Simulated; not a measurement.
Al$_{3}$GaN$_{4}$ in space group P3m1 (No. 156; Pearson symbol hP8) at seven volumes, PBEsol (plane waves, PAW), shape and atoms relaxed at each. One row is withheld.

| V (Å³/atom) | P (GPa) | gap on the k-mesh (eV) |
|---|---|---|
| 9.730 | 22.52 | 3.98 |
| 10.051 | ? | ? |
| 10.372 | 6.41 | 3.50 |
| 10.692 | 0.00 | 3.28 |
| 11.013 | -5.52 | 3.06 |
| 11.334 | -10.27 | 2.86 |
| 11.655 | -14.35 | 2.66 |

**Question.** Fit the shown pressures and predict the withheld one.

**Answer.** Third-order Birch–Murnaghan: P = (3/2)B₀(x^(7/2) − x^(5/2))[1 + (3/4)(B′ − 4)(x − 1)] with x = (V₀/V)^(2/3). Least squares on the six rows gives V₀ = 10.692 Å³/atom, B₀ = 197.8 GPa, B′ = 3.99. At V = 10.051, x = 1.0421 and P = 13.83 GPa. The run itself gave 13.86 GPa.

**Question.** Do the same for the gap.

**Answer.** A parabola in y = ln(V/V₀) gives E_g = 3.28 + (-7.3)y + (2)y² eV; at y = -0.0618 that is 3.73 eV. The run gave 3.74 eV.

The start of the workflow was typed in or built on a structure type; neither database checked (COD, Materials Project) lists it. Its standing as an ambient phase is unchecked. Symmetry was held in the PBEsol relaxation; whether a distortion lowers the energy is not shown. Scalar-relativistic: spin–orbit coupling is off unless named, which matters more the heavier the elements.

Potentials: the earlier of the program's two PAW sets. The files were generated under PBE; for other functionals the program regenerates the frozen cores, and for LDA and PBEsol the local potential too.
